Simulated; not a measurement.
NbGa3:
```yaml
crystal:
  lattice:
    - [-1.91235, 1.91235, 4.40069]
    - [1.91235, -1.91235, 4.40069]
    - [1.91235, 1.91235, -4.40069]
  atoms:
    - { symbol: Nb, position: [0.00000, 0.00000, 0.00000] }
    - { symbol: Ga, position: [0.50000, 0.50000, 0.00000] }
    - { symbol: Ga, position: [0.75000, 0.25000, 0.50000] }
    - { symbol: Ga, position: [0.25000, 0.75000, 0.50000] }
```

Relaxed with PBE. Special points in fractions of this cell's reciprocal vectors: Γ (0.000, 0.000, 0.000); X (0.000, 0.000, 0.500); P (0.250, 0.250, 0.250); N (0.000, 0.500, 0.000); M (0.500, 0.500, -0.500); S (0.297, 0.703, -0.297); S0 (-0.297, 0.297, 0.297); R (-0.094, 0.094, 0.500); G (0.500, 0.500, -0.094).

Problem. List the band energies nearest the Fermi level at these points for PBE in a plane-wave PAW code.

Solution. In eV from the Fermi level; about four levels below and three above (degenerate sets whole), none deeper than 8.9 eV; points with the same levels are listed once.

```json
[
 {"k": "Γ", "below": "-2.57 -2.26 -2.26 -0.35", "above": "0.34 1.66 1.66"},
 {"k": "X", "below": "-4.42 -3.28 -3.14 -2.26", "above": "1.36 1.71 2.00"},
 {"k": "P", "below": "-5.04 -2.72 -2.72 -2.14", "above": "0.80 1.36 2.13"},
 {"k": "N", "below": "-4.41 -2.44 -1.44 -0.43", "above": "1.16 2.28 2.38"},
 {"k": "M", "below": "-3.35 -1.55 -1.55 -1.08", "above": "0.05 0.05 0.36"},
 {"k": "S", "below": "-2.39 -1.95 -1.55 -0.29", "above": "0.68 0.98 2.01"},
 {"k": "R", "below": "-4.10 -3.15 -2.58 -2.11", "above": "0.87 1.71 1.96"}
]
```

Space group I4/mmm. The workflow started from a Materials Project entry (that database holds measured and hypothetical structures alike); the Crystallography Open Database files this formula in space group No. 139, but the cells were not matched. Its standing as an ambient phase is unchecked. Symmetry was held in the PBE relaxation; its stability against distortions is not shown here. No spin polarisation was allowed. Spin–orbit coupling is left out wherever it is not named.

Potentials: the later of the program's two PAW sets.
